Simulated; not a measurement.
The relaxed structure here is a generated cell of TaSi2: the first start was made by placing the elements on the sites of a structure type, and the end was not matched to a known phase here, so it may be hypothetical. Known forms of TaSi2 include space group No. 181.

A relaxed structure of TaSi$_{2}$. Space group P4/nmm (No. 129). The numbers are results of PBE (plane waves to 420 eV, PAW, scalar-relativistic), not measurements.

```cif
data_Si4Ta2
_chemical_formula_sum 'Ta2 Si4'
_space_group_name_H-M_alt 'P 1'
_space_group_IT_number 1
_cell_length_a 3.39139
_cell_length_b 3.39139
_cell_length_c 8.11710
_cell_angle_alpha 90.000
_cell_angle_beta 90.000
_cell_angle_gamma 90.000
loop_
_space_group_symop_operation_xyz
  'x, y, z'
loop_
_atom_site_label
_atom_site_type_symbol
_atom_site_fract_x
_atom_site_fract_y
_atom_site_fract_z
_atom_site_occupancy
Ta1 Ta 0.50000 0.00000 0.24765 1
Ta2 Ta 0.00000 0.50000 0.75235 1
Si1 Si 0.00000 0.00000 0.50000 1
Si2 Si 0.50000 0.50000 0.50000 1
Si3 Si 0.50000 0.00000 0.91676 1
Si4 Si 0.00000 0.50000 0.08324 1
```

| Quantity | Value |
|---|---|
| Volume per atom | 15.56 Å³ |
| Band gap | no gap (metallic) |
| Density of states at the Fermi level | about 0.33 states/eV/atom (0.05 eV Fermi–Dirac broadening, 11×11×5 k-mesh) |
| Shortest distances | Si–Si 2.40 Å; Si–Ta 2.66 Å; Ta–Ta 3.39 Å |
| k-mesh | 11×11×5 |

Band energies at high-symmetry points (eV from the Fermi level; labels of this space group; no spin-orbit coupling), from −5 eV up to 2.3 eV:

```tsv
point	energies
Γ	-3.79 -3.18 -2.70 -2.70 -2.70 -1.83 -0.86 -0.42 -0.42 0.79 0.79 2.22
X	-4.35 -4.35 -1.73 -1.73 -1.44 -1.44 -0.66 -0.66 -0.13 -0.13
M	-4.70 -4.70 -2.74 -2.74 -2.24 -2.24 -0.38 -0.38
Z	-2.58 -2.58 -2.57 -2.12 -2.06 -1.08 -1.08 -0.14 2.17 2.25
R	-4.03 -4.03 -2.46 -2.46 -1.29 -1.29 -0.94 -0.94 0.50 0.50
A	-4.87 -4.87 -1.75 -1.75 -1.65 -1.65 -0.78 -0.78 1.71 1.71
```

No spin polarisation in the result.

The run could not lose the symmetry of its start, so the end can be a saddle point.
